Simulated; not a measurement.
One crystal and one scan (energy against volume) at two levels, PBE (plane waves to 420 eV, PAW, scalar-relativistic) and PBEsol (plane waves to 420 eV, PAW, scalar-relativistic), each from its own relaxed cell, both on a 10×10×10 k-mesh.

The crystal is PbS (rock salt); the cell is scaled evenly about its relaxed volume V₀.

E stands for the smeared free energy. PbS was relaxed with its symmetry unable to fall. Spin-orbit coupling is left out, though Pb is heavy. The relaxation of PbS began in P3_121 and ended in Fm-3m (rock salt) at both levels. Both scans cover V/V₀ from 0.900 to 1.100.

```tsv
quantity	run 1	run 2
Lattice constant a (Å)	5.903	6.009
Band gap of the relaxed cell, no spin-orbit coupling (eV)	0.19	0.49
Pressure at the smallest volume (GPa)	7.82	6.94
Energy cost of the largest compression (meV/atom)	57.2	53.6
Energy cost of the largest expansion (meV/atom)	40.6	37.8
Bulk modulus B₀ (third-order Birch-Murnaghan fit) (GPa)	59.5	52.7
Pressure for 5 % compression (fit) (GPa)	3.4	3.0
```

Question: Which run is which level?

Answer: Run 2 is PBE, run 1 is PBEsol. PBE gives the higher value for: lattice constant a; band gap of the relaxed cell, no spin-orbit coupling. PBE gives the lower value for: pressure at the smallest volume; energy cost of the largest compression; energy cost of the largest expansion; bulk modulus B₀; pressure for 5 % compression.

(A scan under strain: stresses follow from slopes of the energy per volume, elastic moduli from its curvatures.)
